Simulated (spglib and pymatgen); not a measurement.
**SnSeS: a form to analyse**

```
CELL_PARAMETERS angstrom
      3.76020     0.00000     0.00000
     -1.88010     3.25643     0.00000
      0.00000     0.00000     6.36403
ATOMIC_POSITIONS crystal
  Sn 0.33333 0.66667 0.00765
  Se 0.00000 0.00000 0.75771
  S  0.66667 0.33333 0.23464
```

Question: Give the reciprocal lattice vectors (with 2π) and the volume of the Brillouin zone.

Answer: rows in 1/Å:
```
1.6710  0.9647  0.0000
0.0000  1.9295  0.0000
0.0000  0.0000  0.9873
```

Zone volume 3.183 Å⁻³.

Question: How many irreducible k-points remain of a Γ-centred 13×13×7 mesh, with time reversal?

Answer: 126 of 1183.

Question: Give a standard band path and its points in this reciprocal basis.

Answer: Several could match; the one computed here: the path of Hinuma et al. (seekpath, lattice type hP2): Γ–M, M–K, K–Γ, Γ–A, A–L, L–H, H–A, L–M, H–K.

```tsv
point	k1	k2	k3
Γ	0.0000	0.0000	0.0000
M	0.5000	0.0000	0.0000
K	0.3333	0.3333	0.0000
A	0.0000	0.0000	0.5000
L	0.5000	0.0000	0.5000
H	0.3333	0.3333	0.5000
```

The structure is the DFT-relaxed one (GGA, GGA+U or r2SCAN) of Materials Project entry mp-1218912. (spglib and pymatgen; tolerance 0.01 Å.)
